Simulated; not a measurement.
Input:

Input:
```yaml
crystal:
  lattice:
    - [5.8677586774, 0.0, 0.0]
    - [0.0, 6.0769291976, 0.0]
    - [0.0, 0.0, 29.0]
  periodic: [true, true, false]
  atoms:
    - { symbol: P, position: [0.5, 0.356401165, 0.5242091636] }
    - { symbol: P, position: [0.5, 0.643598835, 0.4757908364] }
    - { symbol: P, position: [0.6917392512, 0.1455511361, 0.4759469643] }
    - { symbol: P, position: [0.6917392512, 0.8544488639, 0.5240530357] }
    - { symbol: P, position: [0.3082607488, 0.1455511361, 0.4759469643] }
    - { symbol: P, position: [0.3082607488, 0.8544488639, 0.5240530357] }
kpoints:
  mp_grid: { grid: [6, 6, 1] }
hamiltonian:
  xc: r2scan
  dispersion: d4
  pseudopotentials: { kind: paw }
scf:
  occupations: { method: gaussian, width: 0.01 }
relax:
  f_tol: 0.002
  max_steps: 80
  cell: { stress_2d_tol: 0.01 }
output:
  eigenvalues: true
```

Output (shortened):

```
Pseudopotential: P, paw, valence charge 5
Functional definition: r2SCAN
Crystal: 6 atoms, lattice volume = 1034.081 Å³
Basis set: ecut = 500 eV, 26215 PW (Γ), exchange–correlation on 180×180×864 points (64 copies of the dense FFT grid, shifted against one another)
Bands: 21, of which v1, the nominal top of the filled ones, is band 15 counted from 1 (14 counted from 0)
Symmetry: 4 space group operations
Space group: P2/m (ITA 10), of the structure as read, at distance tolerance 1.0e-4 Å
k-points: 16 of 36
SCF iter   1: F=—  HF=-4554.165777 eV  |F-HF|=—  |Δ(HF+E_count)|=         —  Δρ=2.08e-3  dr2=5.16e-2  dr2_τ=6.61e-2  ethr=1.77e-3  ⟨swp⟩=13.4  Hψ=3047  notcnv=0
preconditioner: auto → Resta (q_TF=auto, 1.512 Å⁻¹)
SCF iter   2: F=—  HF=-4554.214846 eV  |F-HF|=—  |Δ(HF+E_count)|=   4.91e-2  Δρ=1.04e-3  dr2=9.63e-3  dr2_τ=2.25e-4  ethr=1.72e-4  ⟨swp⟩=3.1  Hψ=846  notcnv=0  defer=22
SCF iter   3: F=—  HF=-4554.218208 eV  |F-HF|=—  |Δ(HF+E_count)|=   3.36e-3  Δρ=3.31e-4  dr2=2.47e-3  dr2_τ=4.89e-5  ethr=3.21e-5  ⟨swp⟩=4.0  Hψ=874  notcnv=0  defer=22
SCF iter   4: F=—  HF=-4554.218248 eV  |F-HF|=—  |Δ(HF+E_count)|=   4.00e-5  Δρ=9.81e-5  dr2=1.28e-4  dr2_τ=4.20e-6  ethr=8.25e-6  ⟨swp⟩=3.1  Hψ=623  notcnv=0  defer=22
SCF iter   5: F=—  HF=-4554.218324 eV  |F-HF|=—  |Δ(HF+E_count)|=   7.68e-5  Δρ=2.96e-5  dr2=9.37e-6  dr2_τ=2.79e-7  ethr=4.25e-7  ⟨swp⟩=2.7  Hψ=739  notcnv=0  defer=22
SCF iter   6: F=—  HF=-4554.218359 eV  |F-HF|=—  |Δ(HF+E_count)|=   3.44e-5  Δρ=6.92e-6  dr2=4.50e-7  dr2_τ=1.72e-8  ethr=3.12e-8  ⟨swp⟩=2.5  Hψ=604  notcnv=0  defer=22
SCF iter   7: F=-4554.218360 eV  HF=-4554.218360 eV  |F-HF|=1.02e-7  |Δ(HF+E_count)|=   1.08e-6  Δρ=1.64e-6  dr2=2.68e-8  dr2_τ=8.78e-10  ethr=3.33e-10  ⟨swp⟩=16.1  Hψ=2342  notcnv=0
SCF 1 converged in 7 iterations: F = -4554.218360 eV  dr2 = 2.68e-8
relax step   1: F+E_penalty+E_count = -4554.21835989 eV  Δ(F+E_penalty+E_count) = +0.000e0 eV  max|allowed force component| = 1.065e-3 eV/Å  Δτ_max = 0.0000 Å  P = +0.002 N/m  Ω = 1034.081 Å³  fix = [c, alpha, beta]  reactions: c +0.000 N/m; alpha +0.000 …
Crystal: 6 atoms, lattice volume = 1034.081 Å³
iter 1 solved again at ethr=4.33e-7 eV; its pass at ethr=3.10e-3 eV (dr2=1.30e-4 eV) is discarded
SCF iter   1: F=—  HF=-4554.218337 eV  |F-HF|=—  |Δ(HF+E_count)|=         —  Δρ=1.85e-6  dr2=3.01e-8  dr2_τ=1.27e-9  ethr=4.33e-7  ⟨swp⟩=5.1  Hψ=4513  notcnv=0
preconditioner: auto → Resta (q_TF=auto, 1.512 Å⁻¹)
SCF iter   2: F=—  HF=-4554.218360 eV  |F-HF|=—  |Δ(HF+E_count)|=   2.24e-5  Δρ=9.55e-7  dr2=1.15e-8  dr2_τ=5.72e-10  ethr=1.00e-10  ⟨swp⟩=5.0  Hψ=1134  notcnv=0
SCF iter   3: F=—  HF=-4554.218360 eV  |F-HF|=—  |Δ(HF+E_count)|=   3.11e-8  Δρ=4.53e-7  dr2=2.09e-9  dr2_τ=6.89e-11  ethr=3.82e-11  ⟨swp⟩=2.0  Hψ=528  notcnv=0
SCF iter   4: F=—  HF=-4554.218360 eV  |F-HF|=—  |Δ(HF+E_count)|=   1.12e-8  Δρ=1.25e-7  dr2=2.57e-10  dr2_τ=1.55e-11  ethr=6.98e-12  ⟨swp⟩=3.8  Hψ=754  notcnv=0
SCF iter   5: F=—  HF=-4554.218360 eV  |F-HF|=—  |Δ(HF+E_count)|=  5.02e-10  Δρ=6.04e-8  dr2=7.23e-11  dr2_τ=3.47e-12  ethr=1.00e-12  ⟨swp⟩=2.7  Hψ=677  notcnv=0
SCF iter   6: F=—  HF=-4554.218360 eV  |F-HF|=—  |Δ(HF+E_count)|=  3.46e-11  Δρ=2.80e-8  dr2=1.39e-11  dr2_τ=6.09e-13  ethr=1.00e-12  ⟨swp⟩=1.4  Hψ=393  notcnv=0
SCF iter   7: F=-4554.218360 eV  HF=-4554.218360 eV  |F-HF|=1.82e-12  |Δ(HF+E_count)|=  2.36e-11  Δρ=7.41e-9  dr2=3.22e-13  dr2_τ=1.99e-14  ethr=1.00e-12  ⟨swp⟩=7.1  Hψ=2111  notcnv=0
SCF 2 converged in 7 iterations: F = -4554.218360 eV  dr2 = 3.22e-13
relax step   2: F+E_penalty+E_count = -4554.21835991 eV  Δ(F+E_penalty+E_count) = -1.780e-8 eV  max|allowed force component| = 1.096e-3 eV/Å  Δτ_max = 0.0000 Å  P = +0.002 N/m  Ω = 1034.081 Å³  fix = [c, alpha, beta]  reactions: c +0.000 N/m; alpha +0.000 …
basis re-selected at this cell: Δ(F+E_penalty+E_count) = -1.780e-8 eV, ΔP = +0.000 N/m vs the last step
the relaxation is at rest under the 4 symmetry operations that the run kept from its start: a minimum is not shown …
SCF converged after 7 iterations
Free energy (F): -4554.218360 eV
Harris-Foulkes:  -4554.218360 eV  (|F-HF|=1.82e-12)
Internal energy: -4554.218360 eV  (E = F + TS)
E sigma→0 (E₀):  -4554.218360 eV
Fermi energy:    -4.859168 eV
--- Per-component energies (eV) ---
  E_band       = -340.874677
  E_kinetic    = 415.654698
  E_local      = -14951.450786  (includes V_loc(G=0)·N_el)
  E_nonlocal   = 200.668236
  E_hartree    = 7204.423833
  E_xc         = -346.053245
  E_vxc        = -386.776943  (∫ρ·V_xc dr)
  E_paw        = -3454.706640  (= ΣΔE_a)
  E_vpaw       = -47.191595  (= ΣTr[D̂ρ^β])
  E_aug_tail   = 0.000003  (compensation charges beyond the density's cutoff)
  E_vtau       = 19.374055  (kinetic-family band-sum trace: ∫τ·v_τ [+ j·A + Jᵃ·Aᵃ] dr)
  E_ewald      = 6378.116540
  E_disp       = -0.325946  (pairwise vdW)
  E_core_change = -0.545053  (= ΣΔE_core)
  E_smearing   =  0.000000  (= −TS)
  E_closure    =  0.000000  (closes the sum)
  Σ components = -4554.218360   (vs F -4554.218360, Δ=0.00e0)
  [band-id]    e_kinetic+e_local+e_nonlocal+2·e_hartree+e_vxc+e_vpaw+e_augmentation_tail+e_vtau = -340.874665   (vs E_band -340.874677, Δ=1.25e-5)
--- Forces (eV/Å), atoms counted from 1 ---
  atom   1  P      0.00000000     0.00109588    -0.00021271
  atom   2  P      0.00000000    -0.00109588     0.00021271
  atom   3  P      0.00067323     0.00013538     0.00025204
  atom   4  P      0.00067323    -0.00013538    -0.00025204
  atom   5  P     -0.00067323     0.00013538     0.00025204
  atom   6  P     -0.00067323    -0.00013538    -0.00025204
  max |Σ_I F_I| component: 0.00e0 eV/Å
--- 2D stress c σ (N/m, compression-positive) ---
        0.004818       0.000000       0.000000
        0.000000      -0.000616       0.000000
        0.000000       0.000000       0.000000
  P = ½ c Tr σ = 0.0021 N/m
--- Band table (eV; the first three rows and the last of 16) ---
  k-point 0: bands = ["-21.1466", "-18.2031", "-16.2800", "-15.9393", "-13.3784", "-12.1741", "-10.4975", "-9.8486", "-8.8847", "-8.8535", "-7.8445", "-7.5135", "-7.2106", "-6.9498", "-5.9062", "-3.2833", "-2.1090", "-2.0193", "-1.6813", "-1.5914", "-1.4741"]
  k-point 1: bands = ["-21.0571", "-18.6510", "-15.9146", "-15.7105", "-13.3255", "-12.3268", "-10.5507", "-10.2353", "-8.6939", "-8.4201", "-7.8253", "-7.7005", "-7.5802", "-6.9612", "-5.9852", "-3.0292", "-2.0909", "-1.9482", "-1.7805 (-1.7805°)", "-1.5920", "-1.1145"]
  k-point 2: bands = ["-20.8130", "-19.3454", "-15.8625", "-14.7325", "-13.2074", "-12.5963", "-10.9452", "-10.4150", "-9.1008", "-8.4123", "-7.9308", "-7.5814", "-7.2916", "-6.7328", "-6.1135", "-3.2093", "-2.4174", "-2.1244", "-1.7587", "-1.3622", "-1.1885"]…
  k-point 15: bands = ["-20.5535", "-19.7015", "-16.1870", "-14.1312", "-13.0576", "-13.0116", "-10.9925", "-10.4464", "-8.6999", "-8.5675", "-7.3777", "-7.2316", "-6.9683", "-6.6896", "-6.2298", "-3.7670", "-3.3658", "-2.8132", "-2.2463", "-2.1292", "-1.5649"]
  ° read free of the cell's end (the report's vacuum.weakly_bound_levels)
--- Relaxed structure (1 steps of the walk, 1 accepted, 1 SCFs on fresh bases) ---
  F+E_penalty+E_count = -4554.21835991 eV   max|allowed force component| = 1.096e-3 eV/Å   (the final SCF, on the basis selected at the relaxed cell)
  cell:  # Å, volume = 1034.0807 Å³
    - [5.8677586774, 0.0, 0.0]
    - [0.0, 6.0769291976, 0.0]
    - [0.0, 0.0, 29.0]
  atoms:
    - { symbol: P, position: [0.5000000000000001, 0.3564011650000001, 0.5242091636000001] }
    - { symbol: P, position: [0.5000000000000001, 0.6435988350000001, 0.4757908364000001] }
    - { symbol: P, position: [0.6917392512000001, 0.1455511361, 0.47594696430000005] }
    - { symbol: P, position: [0.6917392512000001, 0.8544488639000001, 0.5240530357000001] }
    - { symbol: P, position: [0.30826074880000004, 0.1455511361, 0.47594696430000005] }
    - { symbol: P, position: [0.30826074880000004, 0.8544488639000001, 0.5240530357000001] }
```

Cost: roughly 4 core-minutes on shared cores.

The layer was typed in or built on a layer type; whether it exists free-standing was not checked. The r²SCAN+D4 relaxation kept the symmetry of its start; whether a distortion lowers the energy is not shown.

Potentials: the later of the program's two PAW sets.

The program is a plane-wave DFT code.
